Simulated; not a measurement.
In plane-wave PAW r²SCAN, K$_{3}$Sb in the cubic phase (Fm-3m; K on 4b, K on 8c, Sb on 4a) relaxes to a = 8.453 Å. K on 4b has 6 nearest neighbours from 4.23 Å (octahedral); K on 8c has 4 nearest neighbours from 3.66 Å (tetrahedral). Against the elements it lies at -0.54 eV/atom, with no fitted shifts.

The Kohn–Sham gap is 1.34 eV (direct). The valence maximum lies at Γ and the conduction minimum at Γ. HSE06 on the same cell gives 1.36 eV. Gap from r²SCAN with spin–orbit coupling: 1.20 eV. Electrons at the band edge weigh 0.16 mₑ (isotropic).

The bulk modulus is 15.0 GPa. Bader charges are K +0.70 to +0.73, Sb -2.13 e.

The first step of the workflow began from a Materials Project structure, measured or hypothetical; the Crystallography Open Database files this formula in space group No. 225, but the cells were not matched. Its standing as an ambient phase is unchecked. The r²SCAN relaxation kept the symmetry of its start; its stability against distortions is not shown here. The references are the lowest solids computed at this level, not always the standard phases. Spin–orbit coupling is left out wherever it is not named.

Potentials: the later of the program's two PAW sets.
